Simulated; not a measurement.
**NaHfRu2 and its competing phases**

Method: DFT PBE, scalar-relativistic, plane waves, PAW. Settings: cutoff 420 eV, Γ-centred meshes spaced at most about 0.3 Å⁻¹, and about 0.25 Å⁻¹ or finer for metals (2π included), Gaussian smearing. No spin polarisation.

The zero of energy is the elements' standard structures at the same level; no fitted shifts are applied.

These are static total energies at zero pressure. Spin–orbit coupling, which can matter for Hf, is left out.

The competitors are the elements and 1 reference phase of this chemical system (from databases or known types: HfRu), relaxed at the same level; other known phases may be missing.

The candidate was reached from: close-packed layers stacked ABCB.

```
Na Hf Ru
1.0
     2.84201    0.00000    0.00000
    -1.42101    2.46125    0.00000
     0.00000    0.00000   10.31417
Na Hf Ru
1 1 2
Direct
  0.33333 0.66667 0.73945
  0.66667 0.33333 0.43497
  0.00000 0.00000 0.00045
  0.33333 0.66667 0.19354
```

The lowest competing mixture at this composition:

```csv
phase,space group,source,share of atoms,ΔE_f (eV/atom)
Na,-,element,0.2500,-0.0014
Ru,-,element,0.2500,0.000
HfRu,Pm-3m (No. 221),Materials Project,0.5000,-0.767
```

The lowest database cell of Na (-0.0014) lies slightly below the reference, hence the non-zero entry.

Problem. What are the hull's energy here, the candidate's formation energy and its margin?

Solution. The hull lies at -0.384 eV/atom, the weighted sum of the last column. The candidate has 0.451 eV/atom, which is 0.83 eV/atom above it (0.84 eV/atom from unrounded values). The candidate matches no cell in the subsets of the Crystallography Open Database and the Materials Project at hand. A phase this far over the hull is unlikely to be made.
